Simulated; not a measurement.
EuGe:
```cif
data_Eu2Ge2
_chemical_formula_sum 'Eu2 Ge2'
_space_group_name_H-M_alt 'P 1'
_space_group_IT_number 1
_cell_length_a 6.04011
_cell_length_b 6.04011
_cell_length_c 4.05932
_cell_angle_alpha 90.000
_cell_angle_beta 90.000
_cell_angle_gamma 135.057
loop_
_space_group_symop_operation_xyz
  'x, y, z'
loop_
_atom_site_label
_atom_site_type_symbol
_atom_site_fract_x
_atom_site_fract_y
_atom_site_fract_z
_atom_site_occupancy
Eu1 Eu 0.13970 0.86030 0.25000 1
Eu2 Eu 0.86030 0.13970 0.75000 1
Ge1 Ge 0.42754 0.57246 0.25000 1
Ge2 Ge 0.57246 0.42754 0.75000 1
```
The run started spin-polarised and ended ferromagnetic.

Relaxed with r²SCAN.

Question: Which orbitals make up the states near the Fermi level in r²SCAN in a plane-wave PAW code?

Answer: Within 0.5 eV of the Fermi level: Eu 4f 89 %, Eu 5d 7 %. Projections are on Löwdin-orthogonalised atomic valence shells; empty p or d shells of many metals are not among them.

Question: Tabulate the density of states.

Answer: States/eV per cell of 4 atoms, in 0.25 eV bins, energy from the Fermi level.

| E (eV) | total | Eu 4f | Eu 5d | Ge 4p |
|---|---|---|---|---|
| -7.85 | 0.54 | 0.00 | 0.10 | 0.08 |
| -7.60 | 0.55 | 0.00 | 0.11 | 0.08 |
| -7.35 | 0.58 | 0.00 | 0.11 | 0.08 |
| -7.10 | 0.67 | 0.01 | 0.12 | 0.09 |
| -6.85 | 1.17 | 0.01 | 0.20 | 0.17 |
| -6.60 | 1.62 | 0.01 | 0.31 | 0.24 |
| -6.35 | 1.00 | 0.01 | 0.18 | 0.16 |
| -6.10 | 0.56 | 0.01 | 0.07 | 0.11 |
| -5.85 | 0.09 | 0.00 | 0.01 | 0.02 |
| -5.60 | 0.00 | 0.00 | 0.00 | 0.00 |
| -5.35 | 0.00 | 0.00 | 0.00 | 0.00 |
| -5.10 | 0.00 | 0.00 | 0.00 | 0.00 |
| -4.85 | 0.00 | 0.00 | 0.00 | 0.00 |
| -4.60 | 0.00 | 0.00 | 0.00 | 0.00 |
| -4.35 | 0.08 | 0.00 | 0.02 | 0.05 |
| -4.10 | 0.32 | 0.00 | 0.06 | 0.18 |
| -3.85 | 0.69 | 0.01 | 0.13 | 0.41 |
| -3.60 | 1.17 | 0.01 | 0.21 | 0.72 |
| -3.35 | 1.78 | 0.02 | 0.31 | 1.13 |
| -3.10 | 2.01 | 0.02 | 0.36 | 1.31 |
| -2.85 | 2.48 | 0.04 | 0.45 | 1.67 |
| -2.60 | 2.35 | 0.04 | 0.47 | 1.57 |
| -2.35 | 2.25 | 0.05 | 0.47 | 1.49 |
| -2.10 | 2.68 | 0.09 | 0.63 | 1.73 |
| -1.85 | 3.57 | 0.18 | 0.86 | 2.26 |
| -1.60 | 3.07 | 0.13 | 0.79 | 1.92 |
| -1.35 | 3.57 | 0.19 | 1.07 | 2.06 |
| -1.10 | 1.85 | 0.17 | 0.62 | 0.96 |
| -0.85 | 2.15 | 0.34 | 0.79 | 0.91 |
| -0.60 | 4.22 | 2.42 | 1.03 | 0.62 |
| -0.35 | 44.17 | 42.55 | 1.03 | 0.43 |
| -0.10 | 9.83 | 8.35 | 0.88 | 0.51 |
| 0.15 | 1.95 | 0.59 | 0.96 | 0.32 |
| 0.40 | 1.52 | 0.24 | 0.90 | 0.29 |
| 0.65 | 1.56 | 0.14 | 0.99 | 0.29 |
| 0.90 | 2.50 | 0.12 | 1.60 | 0.50 |
| 1.15 | 2.64 | 0.10 | 1.65 | 0.60 |
| 1.40 | 2.29 | 0.08 | 1.43 | 0.49 |
| 1.65 | 1.99 | 0.05 | 1.28 | 0.41 |
| 1.90 | 2.26 | 0.06 | 1.45 | 0.44 |
| 2.15 | 1.96 | 0.05 | 1.27 | 0.36 |
| 2.40 | 2.37 | 0.07 | 1.55 | 0.40 |
| 2.65 | 2.66 | 0.08 | 1.67 | 0.45 |
| 2.90 | 3.34 | 0.10 | 2.08 | 0.50 |
| 3.15 | 3.91 | 0.14 | 2.45 | 0.59 |
| 3.40 | 3.47 | 0.18 | 2.12 | 0.53 |
| 3.65 | 3.46 | 0.23 | 2.11 | 0.50 |

Space group Cmcm. The workflow started from a Materials Project entry (that database holds measured and hypothetical structures alike); the Crystallography Open Database copy checked does not list it. Its standing as an ambient phase is unchecked. Symmetry was held in the r²SCAN relaxation; its stability against distortions is not shown here. Magnetic state: ferromagnetic, chosen from 2 collinear starts compared on coarse meshes (ties went to the first, and starts can fall back to one state), not a proven ground state. Caveat: open 4f shells can settle in a state that is not the lowest. Other orbital occupations within this spin state were not tried. No Hubbard U is applied. Scalar-relativistic: spin–orbit coupling is off unless named, which matters more the heavier the elements.

Potentials: the later of the program's two PAW sets.
